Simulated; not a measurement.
Computed properties of NbIr

NbIr:
```xyz
2
Lattice="2.8402 0.0000 0.0000 0.0000 2.8402 0.0000 0.0000 0.0000 3.8572" Properties=species:S:1:pos:R:3 pbc="T T T"
Ir     0.0000     0.0000     0.0000
Nb     1.4201     1.4201     1.9286
```

Space group P4/mmm (No. 123), L1₀ or tetragonal B2; conventional cell a = 2.840 Å, b = 2.840 Å, c = 3.857 Å, α = 90.00°, β = 90.00°, γ = 90.00°.

Method: PBEsol in a plane-wave PAW code. The cell and atoms are relaxed at this level. Other levels are named where they apply.

### Cell and energy

* **Volume per atom**: 15.56 Å³
* **Density**: 15.22 g/cm³
* **Formation energy from the elements (no fitted shifts)**: -532 meV/atom

### Electronic structure

* **Electronic character**: metallic (no gap)
* **Density of states at the Fermi level**: 0.79 states/eV per atom (mean over ±0.08 eV)
* **Gap with spin–orbit coupling**: none (metallic)

### Mechanics

- Bulk modulus (Birch–Murnaghan fit) = 280 GPa
- Pressure derivative B′ = 4.4
- Elastic constants (relaxed ions, GPa) = C11 = 464, C12 = 142, C13 = 216, C33 = 461, C44 = 148, C66 = 54.6
- Mechanical stability = stable (all eigenvalues of C positive)
- Hill bulk and shear moduli = 281 and 115 GPa
- Young's modulus = 304 GPa
- Poisson's ratio = 0.32
- Debye temperature from the elastic constants = 368 K

### Phonons

- Highest zone-centre frequency = 208 cm⁻¹
- Zone-centre stability = no imaginary mode at Γ

The workflow started from an entry of the Crystallography Open Database (COD). Whether it is the stable phase at ambient conditions was not checked. The cell was relaxed with PBEsol under the symmetry of its start. The run is not spin-polarised. As this level gives no gap, shear constants depend on the k-mesh and smearing (Fermi–Dirac, 0.1 eV here). As this level gives no gap, phonon frequencies hold no LO–TO term and depend on the k-mesh and smearing (Fermi–Dirac, 0.1 eV here). Axis ratios of metals converge slowly with the k-mesh, so a and c are less sure than the volume. The references are the lowest solids computed at this level, not always the standard phases. Scalar-relativistic: spin–orbit coupling is off unless named, which matters more the heavier the elements.

Potentials: the later of the program's two PAW sets.
